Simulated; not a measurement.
# Calculated Mo-95 NMR of the central transition for MoS2 at a changed volume

Cell: a structure deposited in the COD, relaxed with PBE at fixed cell and then changed (volume scaled by 1.02, ions relaxed).

Space group P6_3/mmc (No. 194); a = 3.1608, c = 12.6130 Å, γ = 120.00°.

```
site  Wyckoff  site symmetry       x       y       z
  Mo       2c           -6m2  0.3333  0.6667  0.2500
   S       4f            3m.  0.3333  0.6667  0.6258
```

One atom of each set is listed.

Level of theory: DFT, PBE, plane waves and PAW, scalar-relativistic, collinear spin, 420 eV cutoff, Γ-centred 16×16×4 k-points, Fermi–Dirac smearing 0.02 eV. Start moments as typed (μB): 2 on each Mo, none on the rest.

Mo-95 has I = 5/2 and Q = -22.00 mb (Pyykkö 2018); at 28.2 T its Larmor frequency is ν₀ = 78.6 MHz (from the bare nuclear moment; shielding lowers the observed one by a per cent or two). Only the quadrupole interaction is simulated: positions count from each site's isotropic chemical shift, and J coupling is left out, as are shift anisotropy and dipolar coupling, which fast spinning averages.

(1) Give C_Q, η, the quadrupolar product P_Q = |C_Q|(1 + η²/3)^½, the second-order isotropic shift and the breadth of the pattern (fast magic-angle spinning) for each Mo site.

## Answers

(1) 

| site | first shell | C_Q (MHz) | η | P_Q (MHz) | δ_QIS (ppm) | breadth (kHz) |
| --- | --- | --- | --- | --- | --- | --- |
| Mo | 6 S at 2.41 Å | 3.95 | 0.00 | 3.95 | -15.1 | 2.55 |

δ_QIS = −(ν_Q²/30ν₀²)[I(I+1) − 3/4](1 + η²/3) × 10⁶ ppm with ν_Q = 3|C_Q|/[2I(2I−1)]; it falls as 1/B₀² in ppm, and the breadth as 1/B₀ in kHz.

An axis of threefold or higher order runs through Mo, so V_zz lies along it and η is zero.

Without spin–orbit coupling (the program notes it for Mo) the gradients can shift by some per cent, and by up to a factor of two, as the program warns. The start moments die out, and the run ends without spin.

The run behind this (6 atoms in its input) took 39 s (wall time) on one thread of AMD EPYC 9R45 (Zen 5), with a peak memory of 0.91 GiB. Launch command: `dft run input.yaml --threads 1 --pin off --max-ram 3072MiB --backend cpu --events-out ev --progress --plain --runs-dir out`. The host was shared, so the time is rough. The program was a development build.
